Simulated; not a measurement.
# Pd, first-principles data

Pd:
```xyz
2
Lattice="2.6943 0.0000 0.0000 -1.3471 2.3333 0.0000 0.0000 0.0000 4.5206" Properties=species:S:1:pos:R:3 pbc="T T T"
Pd     1.3471     0.7778     3.3905
Pd     0.0000     1.5555     1.1302
```

Space group P6_3/mmc (No. 194), hcp (Mg type); conventional cell a = 2.6943 Å, b = 2.6943 Å, c = 4.5206 Å, α = 90.00°, β = 90.00°, γ = 120.00°.

Method: plane-wave PAW LDA. Geometry: relaxed at this level of theory. Other levels are named where they apply.

### Cell and energy

Volume per atom: 14.21 Å³
Density: 12.44 g/cm³

### Electronic structure

- Electronic character = metallic (no gap)
- Density of states at the Fermi level = 2.5 states/eV per atom (mean over ±0.08 eV)

### Magnetism

Magnetic order: non-magnetic (starting moments vanished)

### Mechanics

- Bulk modulus (Birch–Murnaghan fit): 224 GPa
- Pressure derivative B′: 5.4
- Elastic constants (relaxed ions, GPa): C11 = 322, C12 = 200, C13 = 161, C33 = 336, C44 = 38.7
- Mechanical stability: stable (all eigenvalues of C positive)
- Hill bulk and shear moduli: 225 and 55.4 GPa
- Young's modulus: 154 GPa
- Poisson's ratio: 0.39
- Debye temperature from the elastic constants: 293 K

The first step of the workflow began from a Materials Project structure, measured or hypothetical; the Crystallography Open Database copy checked does not list it. It is not the phase usual at ambient conditions (space group No. 225). The cell was relaxed with LDA under the symmetry of its start; whether a distortion lowers the energy is not shown. The workflow began spin-polarised and lost its moments. As this level gives no gap, shear constants depend on the k-mesh and smearing (Fermi–Dirac, 0.1 eV here). Axis ratios of metals converge slowly with the k-mesh, so a and c are less sure than the volume. On the denser mesh and wider smearing of the elastic run this cell carries a stress of 0.9 GPa. Spin–orbit coupling is left out wherever it is not named.

Potentials: the later of the program's two PAW sets.
